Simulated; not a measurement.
Phonons of a relaxed structure of Si by density-functional perturbation theory (low response-accuracy setting, no LO–TO term) at Γ and zone-boundary points with q components 0 or ½ of the primitive reciprocal vectors. Level of theory: r2SCAN (plane waves to 500 eV, PAW, scalar-relativistic). Γ-centred k-mesh 8×8×8, Fermi–Dirac smearing 0.05 eV. The values are rounded to 5 cm⁻¹; in metals and narrow-gap cells they move by 10 % and more with mesh and smearing.

```
CELL_PARAMETERS angstrom
      0.00000     2.72216     2.72216
      2.72216     0.00000     2.72216
      2.72216     2.72216     0.00000
ATOMIC_POSITIONS crystal
  Si 0.50000 0.50000 0.50000
  Si 0.75000 0.75000 0.75000
```

Space group Fd-3m (No. 227), diamond type.

Problem. Are there soft modes? Where, and how strong?

Solution. No instability shows at these points (nothing beyond 15i cm⁻¹, the threshold used here). Other wavevectors were not sampled, so this does not prove stability.

Problem. Give the phonon wavenumbers.

Solution. 
```
q            wavenumbers (cm⁻¹; i marks imaginary)
-----------  -------------------------------------
Γ                                 0 (×3), 520 (×3)
L (½, 0, 0)           115 (×2), 385, 415, 490 (×2)
X (½, ½, 0)           155 (×2), 415 (×2), 460 (×2)
```

No spin polarisation in the result.
